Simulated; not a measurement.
**LiBeF3 and its competing phases**

Computed with DFT PBE, scalar-relativistic, plane waves, PAW. Settings: cutoff 420 eV, Γ-centred meshes spaced at most about 0.3 Å⁻¹ (2π included), Gaussian smearing. No spin polarisation.

Energies over the elements count from the elements' standard structures at the same level (F₂ as a molecule), with no fitted energy shifts.

All energies are static (0 K, no zero-point motion).

The competitors are the elements and 7 reference phases of this chemical system (from databases or known types: BeF2, Li2BeF4, Li3Be, LiBe, LiBeF3, LiF, LiF3), relaxed at the same level; other known phases may be missing.

The candidate was reached from: perovskite family, tilts a0b-b-.

```cif
data_structure
_symmetry_space_group_name_H-M 'Imma'
_symmetry_Int_Tables_number 74
_cell_length_a 4.9433
_cell_length_b 6.9394
_cell_length_c 4.7022
_cell_angle_alpha 90.000
_cell_angle_beta 90.000
_cell_angle_gamma 90.000
_cell_volume 161.30
loop_
_atom_site_label
_atom_site_type_symbol
_atom_site_symmetry_multiplicity
_atom_site_Wyckoff_symbol
_atom_site_fract_x
_atom_site_fract_y
_atom_site_fract_z
_atom_site_occupancy
Li1 Li 4 e 0.50000 0.25000 0.03180 1
Be1 Be 4 a 0.00000 0.00000 0.00000 1
F1 F 4 e 0.50000 0.75000 0.37768 1
F2 F 8 g 0.75000 0.93994 0.75000 1
```

Question: Is it stable, and against what?

Answer: Not stable. Its formation energy is -2.907 eV/atom. The lowest competing mixture at this composition is this:

| phase | space group | source | share of atoms | ΔE_f (eV/atom) |
| --- | --- | --- | --- | --- |
| BeF2 | P3_121 (No. 152) | Materials Project | 0.3000 | -3.252 |
| Li2BeF4 | R-3 (No. 148) | Materials Project | 0.7000 | -3.119 |

The mixture lies at -3.159 eV/atom, and the candidate lies 0.25 eV/atom above it. The candidate matches no cell in the subsets of the Crystallography Open Database and the Materials Project at hand. A phase this far over the hull is unlikely to be made.
